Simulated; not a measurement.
SnH:
```
CELL_PARAMETERS angstrom
      4.71749     0.00000     0.00000
     -2.35875     4.08547     0.00000
      0.00000     0.00000    35.00000
ATOMIC_POSITIONS crystal
  Sn 0.33333 0.66667 0.48827
  Sn 0.66667 0.33333 0.51173
  H  0.33333 0.66667 0.43863
  H  0.66667 0.33333 0.56137
```
Free-standing layer in the xy plane with vacuum along z and no interaction between images.

Relaxed with PBE. Independent particles, no excitons; A = (ω/c) L ε₂ for a thin sheet at normal incidence, 0.1 eV broadening.

Question: Tabulate the absorbance from plane-wave PAW PBE.

Answer: 

| E (eV) | A xx (%) |
|---|---|
| 0.2 | 0.0 |
| 0.4 | 0.9 |
| 0.6 | 2.7 |
| 0.8 | 2.4 |
| 1.0 | 2.4 |
| 1.2 | 2.4 |
| 1.4 | 2.5 |
| 1.6 | 2.7 |
| 1.8 | 3.1 |
| 2.0 | 3.7 |
| 2.2 | 4.8 |
| 2.4 | 7.5 |
| 2.6 | 14.5 |
| 2.8 | 24.8 |
| 3.0 | 13.2 |
| 3.2 | 8.6 |
| 3.4 | 9.2 |
| 3.6 | 8.7 |
| 3.8 | 6.4 |
| 4.0 | 5.2 |
| 4.2 | 4.4 |
| 4.4 | 3.9 |
| 4.6 | 3.4 |
| 4.8 | 3.0 |
| 5.0 | 2.8 |
| 5.2 | 3.0 |
| 5.4 | 3.4 |
| 5.6 | 3.4 |
| 5.8 | 3.3 |
| 6.0 | 3.9 |
| 6.2 | 4.1 |
| 6.4 | 13.5 |
| 6.6 | 8.1 |
| 6.8 | 3.6 |
| 7.0 | 4.8 |
| 7.2 | 6.2 |
| 7.4 | 4.3 |
| 7.6 | 3.3 |
| 7.8 | 3.3 |
| 8.0 | 2.6 |

Space group P-3m1 (capped honeycomb (chair)-type). The layer was typed in or built on a layer type; whether it exists free-standing was not checked. Symmetry was held in the PBE relaxation; its stability against distortions is not shown here. Spin–orbit coupling is left out wherever it is not named.

Potentials: the later of the program's two PAW sets.
